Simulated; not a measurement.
Crystals of one structure type (wurtzite) and one family of elements, relaxed and computed with r²SCAN in a plane-wave PAW code.

```tsv
crystal	V (Å³/atom)	gap (eV)
BN	5.90	5.75
AlN	10.40	4.88
GaN	11.37	2.35
BAs	13.67	1.33
GaP	20.25	?
InP	25.76	1.10
GaSb	28.81	0.41
```

Problem. Fit a straight line to E_g against V and predict the withheld value.

Solution. Least squares on the 6 shown rows: E_g = -0.198 × V + (5.802), with a scatter of 1.11. For GaP this gives 1.79. The run itself gave 1.74, within the scatter.

Not the usual ambient phase: BN, wurtzite; BAs, wurtzite; GaP, wurtzite; InP, wurtzite; GaSb, wurtzite. All cells were relaxed under the symmetry of their starts (and spin orders); stability against distortions was not tested throughout. Scalar-relativistic: spin–orbit coupling is off unless named, which matters more the heavier the elements.

Potentials: the later of the program's two PAW sets.
